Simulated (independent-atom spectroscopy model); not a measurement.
## Li₄ZrNbTe₂O₁₂: ion backscattering

Material: Li₄ZrNbTe₂O₁₂, density 4.89 g/cm³ (from a DFT-relaxed cell). Simulated ion backscattering from a thin film (Rutherford cross sections with L'Ecuyer screening, mean atomic weights, no energy loss or resonances); ideal resolution, and atoms about as light as the ion give no peak.

Conditions: 2 MeV ⁴He ions, scattering angle 170°.

```
energy (keV)  assignment  relative intensity  kinematic factor  cross section (b/sr)
         147          Li                0.30            0.0733               0.00533
         725           O                12.6            0.3625                0.0741
        1680          Zr                29.6            0.8401                  2.08
        1685          Nb                31.1            0.8427                  2.19
        1766          Te               100.0            0.8829                  3.52
```
